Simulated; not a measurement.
RhPb (CsCl type, Pm-3m) at seven volumes, PBEsol (plane waves, PAW), scaled uniformly. One row is withheld.

| V (Å³/atom) | P (GPa) |
|---|---|
| 16.698 | 16.54 |
| 17.249 | ? |
| 17.799 | 4.44 |
| 18.350 | 0.00 |
| 18.900 | -3.69 |
| 19.451 | -6.77 |
| 20.001 | -9.34 |

**Question.** Fit the shown pressures and predict the withheld one.

**Answer.** P = (3/2)B₀(x^(7/2) − x^(5/2))[1 + (3/4)(B′ − 4)(x − 1)] with x = (V₀/V)^(2/3). Least squares on the six rows gives V₀ = 18.348 Å³/atom, B₀ = 136 GPa, B′ = 5.37. At V = 17.249, x = 1.0420 and P = 9.92 GPa. The run itself gave 9.87 GPa.

A made-up cell: these elements were put on the sites of a structure type; neither database checked (COD, Materials Project) lists it. COD files the formula under space group No. 191, so this cell is another polymorph or a model. Whether it is the stable phase at ambient conditions was not checked. The PBEsol relaxation kept the symmetry of its start; of distortions, only those at the zone centre were tested. No spin polarisation was allowed. Spin–orbit coupling is left out wherever it is not named.

Potentials: the earlier of the program's two PAW sets. The files were generated under PBE; for other functionals the program regenerates the frozen cores, and for LDA and PBEsol the local potential too.
